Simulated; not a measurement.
# Is this Ti4B stable against decomposition?

These are results of DFT PBE, scalar-relativistic, plane waves, PAW, not measurements. Settings: cutoff 420 eV, Γ-centred meshes spaced at most about 0.3 Å⁻¹, and about 0.25 Å⁻¹ or finer for metals (2π included), Gaussian smearing. No spin polarisation.

The zero of energy is the elements' standard structures at the same level; no fitted shifts are applied.

These are static total energies at zero pressure.

The competitors are the elements and 4 reference phases of this chemical system (from databases or known types: Ti3B, Ti3B4, TiB, TiB2), relaxed at the same level; other known phases may be missing.

The candidate was reached from: random cell.

```cif
data_structure
_symmetry_space_group_name_H-M 'P 1'
_symmetry_Int_Tables_number 1
_cell_length_a 4.6823
_cell_length_b 4.6823
_cell_length_c 4.6823
_cell_angle_alpha 109.471
_cell_angle_beta 109.471
_cell_angle_gamma 109.471
_cell_volume 79.02
loop_
_atom_site_label
_atom_site_type_symbol
_atom_site_fract_x
_atom_site_fract_y
_atom_site_fract_z
_atom_site_occupancy
Ti1 Ti 0.50000 0.50000 0.50000 1
Ti2 Ti 0.00000 0.00000 0.50000 1
Ti3 Ti 0.00000 0.50000 0.00000 1
Ti4 Ti 0.50000 0.00000 0.00000 1
B1 B 0.00000 0.00000 0.00000 1
```

Problem. Into what would it decompose?

Solution. Its formation energy is 0.240 eV/atom. The lowest competing mixture at this composition is this:

| phase | space group | source | share of atoms | ΔE_f (eV/atom) |
| --- | --- | --- | --- | --- |
| Ti | - | element | 0.6000 | -0.0055 |
| TiB | Pnma (No. 62) | Materials Project | 0.4000 | -0.842 |

The lowest database cell of Ti (-0.0055) lies slightly below the reference, hence the non-zero entry.

The mixture lies at -0.340 eV/atom, and the candidate lies 0.58 eV/atom above it. The candidate matches no cell in the subsets of the Crystallography Open Database and the Materials Project at hand. A phase this far over the hull is unlikely to be made.
